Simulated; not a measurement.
GaCuSe2 (chalcopyrite, I-42d) at seven volumes, r²SCAN (plane waves, PAW), shape and atoms relaxed at each. One row is withheld.

```csv
V (Å³/atom),P (GPa),gap on the k-mesh (eV)
19.852,8.24,1.03
20.506,?,?
21.161,2.28,0.71
21.815,0.00,0.57
22.470,-1.92,0.44
23.124,-3.53,0.32
23.779,-4.88,0.21
```

Task: Fit the shown pressures and predict the withheld one.

Result: P = (3/2)B₀(x^(7/2) − x^(5/2))[1 + (3/4)(B′ − 4)(x − 1)] with x = (V₀/V)^(2/3). Least squares on the six rows gives V₀ = 21.815 Å³/atom, B₀ = 69.6 GPa, B′ = 4.81. At V = 20.506, x = 1.0421 and P = 5.00 GPa. The run itself gave 5.00 GPa.

Task: Do the same for the gap.

Result: A parabola in y = ln(V/V₀) gives E_g = 0.57 + (-4.5)y + (4)y² eV; at y = -0.0619 that is 0.86 eV. The run gave 0.86 eV.

The r²SCAN relaxation kept the symmetry of its start. The run is not spin-polarised. Spin–orbit coupling is left out wherever it is not named.

Potentials: the later of the program's two PAW sets.
